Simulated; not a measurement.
With plane-wave PAW r²SCAN, NbCuN2 in the trigonal phase (R-3m; Nb on 3b, Cu on 3a, N on 6c) relaxes to a = 3.145 Å, c = 17.350 Å. Nb has 6 nearest neighbours from 2.10 Å (octahedral); Cu has 2 nearest neighbours from 1.83 Å (linear). Against the elements it lies at -573 meV/atom, with no fitted shifts.

It is gapped at this level: 0.46 eV (indirect). The valence maximum lies at T and the conduction minimum at L (3 equivalent valleys). The screened hybrid HSE06 puts the gap at 1.16 eV. Gap from r²SCAN with spin–orbit coupling: 0.42 eV. Electrons at the band edge weigh 0.16, 0.38, 1.1 mₑ (principal values). The magnetic state found is non-magnetic (starting moments vanished).

The bulk modulus is 208 GPa. Bader charges are Nb +2.48, Cu +0.59, N -1.53 e.

The start of the workflow was typed in or built on a structure type; neither database checked (COD, Materials Project) lists it. Its standing as an ambient phase is unchecked. Symmetry was held in the r²SCAN relaxation; its stability against distortions is not shown here. The workflow began spin-polarised and lost its moments. The references are the lowest solids computed at this level, not always the standard phases (solids in place of the gases). Spin–orbit coupling is left out wherever it is not named.

Potentials: the later of the program's two PAW sets.
